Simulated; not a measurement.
Given:

CrAs:
```
CrAs
1.0
    3.57959     0.00000     0.00000
   -1.78979     3.10001     0.00000
    0.00000     0.00000     5.51702
Cr As
2 2
Direct
  0.00000   0.00000   0.00000
  0.00000   0.00000   0.50000
  0.33333   0.66667   0.25000
  0.66667   0.33333   0.75000
```
The run is spin-polarised.

This is the PBEsol-relaxed structure.

Problem. All from PBEsol (plane waves, PAW), unless another level is named. Estimate the magnetic order.

Solution. ferromagnetic.

Space group P6_3/mmc (NiAs type). The workflow started from a Materials Project entry (that database holds measured and hypothetical structures alike); the Crystallography Open Database copy checked does not list it. COD files the formula under space group No. 62, so this cell is another polymorph or a model. Its standing as an ambient phase is unchecked. Symmetry was held in the PBEsol relaxation; whether a distortion lowers the energy is not shown. Spin order of the final state: ferromagnetic, chosen from 5 collinear starts compared on coarse meshes (ties went to the first, and starts can fall back to one state), not a proven ground state. The program gave a warning on the electronic state, which may not be the lowest.

Potentials: the later of the program's two PAW sets.
